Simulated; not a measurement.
## ScIn₂: energy from the work of forces and stress

```
CELL_PARAMETERS angstrom
2.23410 -6.82859 0.00000
2.23410 6.82859 0.00000
0.00000 0.00000 4.45889
ATOMIC_POSITIONS crystal
Sc 0.84357 0.15643 0.50000
Sc 0.15643 0.84357 0.50000
In 0.67608 0.32392 0.00000
In 0.32392 0.67608 0.00000
In 0.50000 0.50000 0.50000
In 0.00000 0.00000 0.00000
```

Level of theory: DFT PBE, scalar-relativistic, plane waves, PAW.

Settings: cutoff 420 eV, Γ-centred mesh 8×8×8 on the computed 6-atom cell, Gaussian smearing of 0.10 eV; no spin polarisation.

At the start the stress (GPa, compression positive, xx yy zz yz xz xy) is 1.03 1.17 1.38 0.00 0.00 0.00 and the forces (eV/Å) are Sc1 (0.00, 0.05, 0.00); Sc2 (0.00, -0.05, 0.00); In3 (0.00, -0.01, 0.00); In4 (0.00, 0.01, 0.00); In5 (0.00, 0.00, 0.00); In6 (0.00, 0.00, 0.00). Each variant moves atoms by u and then strains the cell by ε, so an atom ends at (r + u)(1 + ε); shears are tensor components, each standing twice in ε. The starting volume is 136.05 Å³.

Variant 1: strain (xx yy zz yz xz xy, %) 3.46 1.49 6.07 -0.99 -0.22 -3.00, moves (Å) Sc1 (0.058, 0.036, -0.027); Sc2 (-0.027, -0.088, 0.047); In3 (-0.049, -0.042, 0.078); In4 (-0.080, -0.025, 0.050); In5 (0.052, 0.045, -0.097); In6 (0.046, 0.074, -0.051). There the stress is -4.01 -2.74 -4.86 0.32 0.06 1.65 GPa and the forces (eV/Å) are Sc1 (-0.23, -0.21, 0.23); Sc2 (0.14, 0.50, -0.02); In3 (0.19, 0.14, -0.17); In4 (0.15, 0.18, -0.18); In5 (-0.10, -0.21, 0.17); In6 (-0.16, -0.40, -0.02).

Variant 2: strain (xx yy zz yz xz xy, %) 2.56 2.96 1.26 0.00 -0.15 0.00, moves (Å) Sc1 (-0.094, 0.010, 0.138); Sc2 (-0.094, -0.010, 0.138); In3 (-0.060, -0.002, -0.092); In4 (-0.060, 0.002, -0.092); In5 (0.188, 0.000, -0.027); In6 (0.121, 0.000, -0.066). There the stress is -1.60 -1.31 -1.45 0.00 0.13 0.00 GPa and the forces (eV/Å) are Sc1 (0.45, 0.06, -0.90); Sc2 (0.45, -0.06, -0.90); In3 (-0.04, 0.03, 0.68); In4 (-0.04, -0.03, 0.68); In5 (-0.85, 0.00, -0.15); In6 (0.02, 0.00, 0.59).

Variant 3: strain (xx yy zz yz xz xy, %) -0.44 -0.31 -0.71 -0.46 -0.23 1.00, moves (Å) Sc1 (0.071, 0.018, 0.049); Sc2 (0.071, -0.097, -0.044); In3 (0.006, 0.038, 0.000); In4 (-0.065, 0.059, 0.120); In5 (-0.045, 0.009, -0.065); In6 (-0.038, -0.027, -0.060). There the stress is 2.21 2.99 2.96 0.68 0.06 -1.20 GPa and the forces (eV/Å) are Sc1 (-0.57, -0.13, -0.08); Sc2 (-0.32, 0.64, 0.48); In3 (-0.10, -0.02, -0.12); In4 (0.60, -0.48, -0.53); In5 (0.42, -0.10, 0.14); In6 (-0.03, 0.10, 0.12).

Variant 4: strain (xx yy zz yz xz xy, %) 1.49 -1.70 1.11 0.00 0.00 0.00, moves (Å) Sc1 (0.000, -0.359, 0.000); Sc2 (0.000, 0.359, 0.000); In3 (0.000, 0.242, 0.000); In4 (0.000, -0.242, 0.000). There the stress is 5.00 6.67 5.41 0.00 0.00 0.00 GPa and the forces (eV/Å) are Sc1 (0.00, 2.12, 0.00); Sc2 (0.00, -2.12, 0.00); In3 (0.00, -1.37, 0.00); In4 (0.00, 1.37, 0.00); In5 (0.00, 0.00, 0.00); In6 (0.00, 0.00, 0.00).

Task: Estimate each change of free energy from forces and stresses by the trapezoid rule along the path (r + tu)(1 + tε), t from 0 to 1, and compare with the computed change.

Result: The derivative of the energy along the path is −F·u(1 + tε) for the atoms and −V σ(1 + tε)⁻¹ : ε for the cell, with F, σ and V taken at t (σ positive in compression; 1 eV/Å³ = 160.2 GPa). Averaging t = 0 and t = 1 gives, in meV per atom:
```csv
variant,work on atoms,work on cell,sum,computed
1,16.3,33.4,49.7,57.8
2,54.5,1.7,56.2,64.5
3,26.1,6.3,32.4,31.0
4,182.1,-2.1,180.0,192.6
```

The rule is exact for a quadratic energy surface and overshoots a term ct³ by c/2, so the difference between the last two columns measures the net anharmonic part along the path (terms of opposite sign can cancel, and the finite basis adds a little): 4 to 14 % here.

Cost: 5 timed runs behind this (PBE single point; inputs of 6 atoms) took 40 s to 2.3 min of wall time each (median 92 s), on one thread (processor not recorded). The program was a development build.
